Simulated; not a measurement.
NiO (nearly rock salt), relaxed with PBE (plane waves, PAW): a = 2.9709 Å, b = 2.9709 Å, c = 7.2293 Å, α = 90.00°, β = 90.00°, γ = 120.00°.

* **gap (eV)**: 0.94
* **ΔH_f (eV/atom)**: -0.61
* **B₀ by P(V) fit (GPa)**: 193
* **electron conductivity mass (mₑ)**: 0.95
* **spin order, net moment (μB/atom)**: antiferromagnetic; net 0.00

**Question.** The same phase is relaxed and computed with r²SCAN in the same code. What are the cell and these values now?

**Answer.** a = 2.948 Å, b = 2.948 Å, c = 7.189 Å, α = 90.00°, β = 90.00°, γ = 120.00°.

- gap (eV): 2.37
- ΔH_f (eV/atom): -1.15
- B₀ by P(V) fit (GPa): 217
- electron conductivity mass (mₑ): 1.1
- spin order, net moment (μB/atom): antiferromagnetic; net 0.00

Spin orders computed, not proven ground states: NiO, nearly rock salt with PBE antiferromagnetic; NiO, nearly rock salt with r²SCAN antiferromagnetic. All cells were relaxed under the symmetry of their starts (and spin orders); stability against distortions was not tested throughout. Cells of antiferromagnets are given as chemical subcells. No Hubbard U is applied.

Potentials: the later of the program's two PAW sets.

The program is a plane-wave DFT code.

Formation energies count from the lowest solids of the elements computed at the same level, not from gases.
